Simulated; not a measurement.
SiNi₃ (Cu3Au type, Pm-3m) at seven volumes, DFT-LDA with PAW potentials, scaled uniformly. One row is withheld.

```csv
V (Å³/atom),P (GPa)
9.165,?
9.467,18.54
9.769,8.47
10.071,-0.01
10.373,-7.16
10.675,-13.19
10.977,-18.25
```

Problem. Fit the shown pressures and predict the withheld one.

Solution. P = (3/2)B₀(x^(7/2) − x^(5/2))[1 + (3/4)(B′ − 4)(x − 1)] with x = (V₀/V)^(2/3). Least squares on the six rows gives V₀ = 10.070 Å³/atom, B₀ = 259 GPa, B′ = 4.71. At V = 9.165, x = 1.0648 and P = 30.47 GPa. The run itself gave 30.48 GPa.

The LDA relaxation kept the symmetry of its start; of distortions, only those at the zone centre were tested. The run is not spin-polarised.

Potentials: the later of the program's two PAW sets.
